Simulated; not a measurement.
Data:

Zn$_{3}$InGaO$_{6}$:
```cif
data_Ga3In3O18Zn9
_chemical_formula_sum 'Zn9 In3 Ga3 O18'
_space_group_name_H-M_alt 'R3m :H'
_space_group_IT_number 160
_space_group_name_Hall 'R 3 -2"'
_cell_length_a 3.28800
_cell_length_b 3.28800
_cell_length_c 41.39327
_cell_angle_alpha 90.000
_cell_angle_beta 90.000
_cell_angle_gamma 120.000
loop_
_atom_site_label
_atom_site_type_symbol
_atom_site_symmetry_multiplicity
_atom_site_Wyckoff_symbol
_atom_site_fract_x
_atom_site_fract_y
_atom_site_fract_z
_atom_site_occupancy
Zn1 Zn 3 a 0.00000 0.00000 0.73889 1
Zn2 Zn 3 a 0.00000 0.00000 0.25862 1
Zn3 Zn 3 a 0.00000 0.00000 0.13434 1
In1 In 3 a 0.00000 0.00000 0.99876 1
Ga1 Ga 3 a 0.00000 0.00000 0.86312 1
O1 O 3 a 0.00000 0.00000 0.08672 1
O2 O 3 a 0.00000 0.00000 0.91051 1
O3 O 3 a 0.00000 0.00000 0.81548 1
O4 O 3 a 0.00000 0.00000 0.19624 1
O5 O 3 a 0.00000 0.00000 0.30580 1
O6 O 3 a 0.00000 0.00000 0.69149 1
```
(The calculation used a cell of 11 atoms; values per cell refer to that cell.)

This is the r²SCAN-relaxed structure.

**Question.** All from DFT-r²SCAN with PAW potentials, unless another level is named. Give the Bader charges.

**Answer.** Zn +1.30 to +1.31, In +1.95, Ga +1.97, O -1.34 to -1.28 e.

The first step of the workflow began from a Materials Project structure, measured or hypothetical; the Crystallography Open Database copy checked does not list it. Whether it is the stable phase at ambient conditions was not checked. The cell was relaxed with r²SCAN under the symmetry of its start; its stability against distortions is not shown here.

Potentials: the later of the program's two PAW sets.
